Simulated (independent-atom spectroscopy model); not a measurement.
Model calculation of the angle-resolved photoelectron peak ratio of a uniform film on a substrate, with effective attenuation lengths from TPP-2M inelastic mean free paths (nominal band gaps) corrected for elastic scattering by the single-scattering albedo, Dirac-Hartree-Slater cross sections, magic-angle geometry in the dipole approximation. Angles are from the surface normal. Film Al (2.46 g/cm³) on Si (2.33 g/cm³), photon energy 1486.7 eV, peaks Al 2s (film) and Si 2s (substrate).

Attenuation lengths: 2.85 nm for the film peak in the film, 2.79 nm for the substrate peak in the film and 2.75 nm in the substrate.

Q: The model is R = R∞·[1 − exp(−d/(L_f cos θ))]/exp(−d/(L_s cos θ)), with L_f and L_s the lengths of the film and substrate peaks in the film, and R∞ = 0.9001 the ratio of the two bulk signals. How thick is the film?

| emission angle (°) | film/substrate ratio |
| --- | --- |
| 0 | 1.53 |
| 10 | 1.57 |
| 20 | 1.70 |
| 30 | 1.94 |
| 40 | 2.41 |
| 45 | 2.79 |
| 50 | 3.35 |
| 55 | 4.24 |

A: d = 2.8 nm. At normal emission 1 − exp(−d/L_f) = 0.626 and exp(−d/L_s) = 0.367, which gives R ≈ 1.53.
